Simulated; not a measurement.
Polymorphs and borrowed structures of LiCaH3

LiCaH3 was placed in 4 structures, taken from a database of computed structures, borrowed from other compounds or built from prototypes, and relaxed with PBEsol and then r2SCAN+rVV10 in a plane-wave code, symmetry kept. Energies are static, from a final single point; gaps are the least over its mesh and special points. Computed values for non-magnetic cells; some structures come from databases, others from prototypes and may be hypothetical.

```tsv
start	ends in	volume (Å³/atom)	energy, r2SCAN+rVV10 (meV/atom)	gap, r2SCAN+rVV10 (eV)	shaken (PBEsol)
NaNbO3 type (No. 161)	R-3c	9.60	0	2.96	not tested
NaNbO3 type (No. 148)	R-3	12.15	128	3.63	not tested
SrTiO3 type (No. 140)	I4/mcm	14.38	273	2.35	not tested
database cell R-3c (10 atoms)	R-3c	9.60	0	2.96	not tested
```
Energies count from the lowest cell; the last column tells what a randomly displaced small cell does when relaxed without symmetry, which tests only the distortions that fit it.

Of the symmetric cells the lowest is the one started from database cell R-3c (10 atoms), which ends in R-3c (No. 167), 128 meV an atom below the next (NaNbO3 type (No. 148)). Other structures, not tried here, could lie lower.

The start from NaNbO3 type (No. 161) relaxes into the same structure as database cell R-3c (10 atoms).

The cells in order of energy (the first three):
- database cell R-3c (10 atoms): R-3c, 9.60 Å³ an atom. Around Li lie 6 H at 1.84 Å; around Ca lie 9 H at 2.31–2.56 Å; around H lie 2 Li at 1.84 Å and 3 Ca at 2.31–2.56 Å.
- NaNbO3 type (No. 148): R-3, 12.15 Å³ an atom. Li is surrounded by 6 H at 2.07 Å; Ca is surrounded by 6 H at 2.21–2.30 Å; H is surrounded by 2 Li at 2.07 Å and 2 Ca at 2.21–2.30 Å.
- SrTiO3 type (No. 140): I4/mcm, 14.38 Å³ an atom. Around Li lie 4 H at 2.43 Å; around Ca lie 6 H at 2.07–2.24 Å; around H lie 2 Ca at 2.24 Å and 2 Li at 2.43 Å; around H lie 2 Ca at 2.07 Å.

The lowest symmetric cell:
```xyz
10
Lattice="2.5915 1.4962 4.1249 -2.5915 1.4962 4.1249 0.0000 -2.9924 4.1249" Properties=species:S:1:pos:R:3 pbc="T T T"
Li    0.0000    0.0000    0.0000
Li    0.0000    0.0000    6.1873
Ca    0.0000    0.0000    3.0937
Ca    0.0000    0.0000    9.2810
H    -0.2768    1.4962    7.2185
H    -1.1573   -0.9879    7.2185
H     1.4342   -0.5084    7.2185
H     1.1573    0.9879    5.1561
H    -1.4342    0.5084    5.1561
H     0.2768   -1.4962    5.1561
```

Wall time of the runs with 10 atoms in the input: r2SCAN+rVV10 single point (4 runs), 6.3 to 8.6 s each; PBEsol relaxation (4 runs), 7.1 to 19 s each; r2SCAN+rVV10 relaxation (4 runs), 21 to 31 s each. They ran on 4 threads of Arm Neoverse V2 or Intel Xeon 6975P-C (Granite Rapids). Launch command: `dft run input.yaml --threads 4 --pin off --max-ram 4608MiB --backend cpu --events-out ev --progress --plain --runs-dir out`. Each time covers all that its run computed. The hosts were shared, and the program was a development build.
